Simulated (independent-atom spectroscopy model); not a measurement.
Photoelectron survey of BaNiS₂

Material: BaNiS₂, density 4.951 g/cm³ (from a cell in the Crystallography Open Database). Simulated without chemical shifts from Dirac-Slater cross sections, dipole angular factors and TPP-2M paths; analyser transmission is flat. The TPP-2M gap parameter is set to 0, which shortens the paths if the solid is an insulator. Listed are full shells bound by more than 14 eV, with kinetic energy above 150 eV and area above 1 % of the strongest (a doublet is listed only if both partners pass the cuts on binding and kinetic energy, and then whole if its stronger partner passes 1 %); Auger lines and the 2s levels of N, O and F are left out, and shallow levels are bands in real solids.

Input settings:

```yaml
task: "xps"
elements: ["Ba", "Ni", "S"]
counts: [1, 1, 2]
density: 4.951   # g/cm^3
photon_energy: 1253.6   # eV
source_analyser_angle: 54.7   # deg
valence_electrons: 24
tpp_gap_parameter: 0.0   # eV
```

Conditions: photon energy 1253.6 eV, 54.7° between source and analyser.

```csv
binding energy (eV),assignment,relative intensity
14.8,Ba 5p3/2,2.8
17.0,Ba 5p1/2,1.4
30.3,Ba 5s,1.4
66.2,Ni 3p3/2,10.9
68.0,Ni 3p1/2,5.6
89.9,Ba 4d5/2,25.4
92.6,Ba 4d3/2,17.5
110.8,Ni 3s,5.9
162.5,S 2p3/2,17.3
163.6,S 2p1/2,8.8
178.6,Ba 4p3/2,16.8
192.0,Ba 4p1/2,8.0
230.9,S 2s,18.5
253.5,Ba 4s,6.5
780.5,Ba 3d5/2,100.0
795.7,Ba 3d3/2,67.2
852.7,Ni 2p3/2,49.8
870.0,Ni 2p1/2,24.9
1008.6,Ni 2s,11.3
```
